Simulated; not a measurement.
**Calculated 209Bi NMR of the central transition for Bi₂S₃**

Cell: a COD entry (listed for 8.3 GPa).

Space group Pnma (No. 62); a = 10.6590, b = 3.8525, c = 10.5100 Å.

| site | Wyckoff | site symmetry | x | y | z |
| --- | --- | --- | --- | --- | --- |
| Bi1 | 4c | .m. | 0.9954 | 0.2500 | 0.6746 |
| Bi5 | 4c | .m. | 0.3263 | 0.2500 | 0.4674 |
| S9 | 4c | .m. | 0.0534 | 0.2500 | 0.1301 |
| S13 | 4c | .m. | 0.3752 | 0.2500 | 0.0613 |
| S17 | 4c | .m. | 0.2225 | 0.2500 | 0.7966 |

One atom of each set is listed.

Level of theory: DFT, PBE, plane waves and PAW, scalar-relativistic, 420 eV cutoff, Γ-centred 3×7×3 k-points, Fermi–Dirac smearing 0.02 eV.

209Bi has I = 9/2 and Q = -516.0 mb (Pyykkö 2018); at 7.05 T its Larmor frequency is ν₀ = 49.1 MHz (from the bare nuclear moment; shielding lowers the observed one by a per cent or two). Only the quadrupole interaction is simulated: positions count from each site's isotropic chemical shift, and shift anisotropy, dipolar and J coupling are left out.

Simulated pattern of one Bi site (static powder, Gaussian broadening 200 kHz):

(offset (kHz), height): (-2686.5, 1), (-2502.5, 23), (-2318.5, 58), (-2134.6, 70), (-1950.6, 89), (-1766.6, 100), (-1582.6, 77), (-1398.7, 64), (-1214.7, 58), (-1030.7, 54), (-846.7, 51), (-662.8, 49), (-478.8, 48), (-294.8, 48), (-110.8, 47), (73.2, 41), (257.1, 40), (441.1, 43), (625.1, 49), (809.1, 60), (993.0, 87), (1177.0, 82), (1361.0, 26), (1545.0, 1)

Q: Which |C_Q| and η does the pattern imply?

A: The pattern spans 3807 kHz before broadening and its centre of gravity is at -648 kHz, which fixes P_Q; the places of the horns and steps fix η. That gives P_Q = 151 MHz, |C_Q| = 151 MHz and η = 0.16, the values that the calculation gives site Bi5 (7 S at 2.63–3.05 Å). The other sites have |C_Q| = 16.4 MHz. The sign of C_Q can't be read from the pattern.

At this cell the PBE pressure is 12 GPa, so with PBE the cell would grow if it were relaxed. The largest force is 0.3 eV/Å, so the atoms aren't at the calculated equilibrium and relaxing them would move these values. Spin–orbit coupling is left out, which by the program's warning shifts gradients at and beside heavy atoms such as Bi by some per cent, and by up to a factor of two. Newer work puts Q(²⁰⁹Bi) near −420 mb, which would lower these couplings by about a fifth.

The run behind this (20 atoms in its input) took 69 s of wall time on 2 threads of Arm Neoverse N1, with a peak memory of 1.3 GiB. Command: `dft run input.yaml --threads 2 --pin off --max-ram 5120MiB --backend cpu --events-out ev --progress --plain --runs-dir out`. The host was shared, and the program was a development build.
